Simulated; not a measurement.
The relaxed structure here is a generated cell of MoS2: the first start was made by placing the elements on the sites of a structure type, and the end was not matched to a known phase here, so it may be hypothetical. Known forms of MoS2 include space group No. 160, 194.

A relaxed structure of MoS2. Level of theory: PBEsol (plane waves to 420 eV, PAW, scalar-relativistic).

```xyz
12
Lattice="4.7039 0.0000 0.0000 0.0000 4.7888 0.0000 0.0000 0.0000 9.2479" Properties=species:S:1:pos:R:3 pbc="T T T"
Mo     0.0000     0.8731     8.0066
Mo     2.3520     3.9158     3.3826
Mo     2.3520     0.8731     5.8652
Mo     0.0000     3.9158     1.2413
S      0.0000     1.1078     5.6190
S      2.3520     3.6810     0.9951
S      0.0000     3.3873     8.1456
S      2.3520     1.4016     3.5217
S      0.0000     3.6810     3.6288
S      2.3520     1.1078     8.2528
S      0.0000     1.4016     1.1022
S      2.3520     3.3873     5.7262
```

Determine the symmetry and give the standard cell with its independent sites.

Space group Pmna (No. 53); a = 4.704 Å, b = 4.789 Å, c = 9.248 Å, α = β = γ = 90.00°

```csv
atom,site,symmetry,x,y,z
Mo,4h,m..,0.0000,0.8177,0.1342
S,4h,m..,0.0000,0.2313,0.6076
S,4h,m..,0.0000,0.2927,0.1192
```

Give the shortest distances between elements (the closest pairs, up to four, under 3.6 Å).

Mo–S 2.28 Å; S–S 2.97 Å; Mo–Mo 3.04 Å.

The volume per atom is 17.36 Å³. The band gap comes out as zero (metallic) and the density of states at the Fermi level is about 0.49 states/eV/atom (0.05 eV Fermi–Dirac broadening, 10×10×5 k-mesh).

The calculation was run without spin polarisation, so magnetic states were not tested.

The run could not lose the symmetry of its start: the end is stationary, and may be a saddle point rather than a minimum.

It was reached from a disturbed copy of a I4₁/amd (No. 141) cell (anatase type), against which it lies -0.04 eV/atom.
